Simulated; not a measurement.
TaRu:
Space group P4/mmm (No. 123); a = b = 3.046 Å, c = 3.391 Å, α = β = γ = 90.00°

```json
[
 {"atom": "Ta", "site": "1d", "symmetry": "4/mmm", "x": "0.5000", "y": "0.5000", "z": "0.5000"},
 {"atom": "Ru", "site": "1a", "symmetry": "4/mmm", "x": "0.0000", "y": "0.0000", "z": "0.0000"}
]
```

Relaxed with r²SCAN.

### Question
Decompose the optical modes at the zone centre into irreducible representations, and say which are infrared and Raman allowed.

### Answer
Point group 4/mmm: Γ_opt = A2u + Eu. Infrared: A2u, Eu. Raman: none.

### Question
Assign frequencies (DFPT, r²SCAN in a plane-wave PAW code).

### Answer
A2u 146, Eu 154 cm⁻¹.

The first step of the workflow began from a Materials Project structure, measured or hypothetical; the Crystallography Open Database files this formula in space group No. 123, but the cells were not matched. Its standing as an ambient phase is unchecked. The r²SCAN relaxation kept the symmetry of its start; its stability against distortions is not shown here. No spin polarisation was allowed. As this level gives no gap, phonon frequencies hold no LO–TO term and depend on the k-mesh and smearing (Fermi–Dirac, 0.1 eV here). Axis ratios of metals converge slowly with the k-mesh, so a and c are less sure than the volume. Scalar-relativistic: spin–orbit coupling is off unless named, which matters more the heavier the elements.

Potentials: the earlier of the program's two PAW sets. The files were generated under PBE; for other functionals the program regenerates the frozen cores, and for LDA and PBEsol the local potential too.
